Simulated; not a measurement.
An input:

Input:
```yaml
crystal:
  lattice:
    - [6.4737970677, 0.0, 0.0]
    - [0.0, 6.4737970677, 0.0]
    - [0.0, 0.0, 6.4737970677]
  atoms:
    - { symbol: Mg, position: [0.5, 0.5, 0.0] }
    - { symbol: Mg, position: [0.0, 0.5, 0.5] }
    - { symbol: Mg, position: [0.0, 0.0, 0.0] }
    - { symbol: Mg, position: [0.5, 0.0, 0.5] }
    - { symbol: Se, position: [0.10595274, 0.89404726, 0.39404726] }
    - { symbol: Se, position: [0.89404726, 0.10595274, 0.60595274] }
    - { symbol: Se, position: [0.39404726, 0.10595274, 0.89404726] }
    - { symbol: Se, position: [0.60595274, 0.89404726, 0.10595274] }
    - { symbol: Se, position: [0.60595274, 0.60595274, 0.60595274] }
    - { symbol: Se, position: [0.39404726, 0.39404726, 0.39404726] }
    - { symbol: Se, position: [0.89404726, 0.39404726, 0.10595274] }
    - { symbol: Se, position: [0.10595274, 0.60595274, 0.89404726] }
kpoints:
  mp_grid: { grid: [5, 5, 5] }
  band_path:
    path:
      - [[0.0, 0.0, 0.0], [0.0, 0.5, 0.0], [0.5, 0.5, 0.0], [0.0, 0.0, 0.0], [0.5, 0.5, 0.5], [0.0, 0.5, 0.0]]  # Γ-X-M-Γ-R-X
      - [[0.5, 0.5, 0.5], [0.5, 0.5, 0.0], [0.5, 0.0, 0.0]]  # R-M-X_1
      - [VBM, CBM]
    npoints: 16
hamiltonian:
  xc: r2scan
  pseudopotentials: { paw: { folder: ./paw }, kind: paw }
scf:
  n_extra_bands: 24
  convergence: { dr2_threshold: 0.0000000001 }
  occupations: { method: fixed }
checkpoint: { write: static.run }
output:
  forces: true
  stress: true
  eigenvalues: true
  cutoff_correction: 700 eV
  dos:
    e_range: [-15.0, 12.0]
    de: 0.05
    nscf_kmesh: { grid: [7, 7, 7] }
    projected: { site_lists: { cell: [Mg, Se] } }
```

Problem. How many symmetry operations and irreducible k-points will the run report?

Solution. 24 operations, 11 of 125 k-points.

Problem. With a cutoff of 500 eV, how many plane waves at Γ?

Solution. 6931.

It took about 6 core-minutes (a rough figure) on shared server cores.

Space group Pa-3. The workflow started from a Materials Project entry (that database holds measured and hypothetical structures alike); the Crystallography Open Database copy checked does not list it. Whether it is the stable phase at ambient conditions was not checked. Symmetry was held in the r²SCAN relaxation; whether a distortion lowers the energy is not shown.

Potentials: the earlier of the program's two PAW sets. The files were generated under PBE; for other functionals the program regenerates the frozen cores, and for LDA and PBEsol the local potential too.

The program is a plane-wave DFT code.
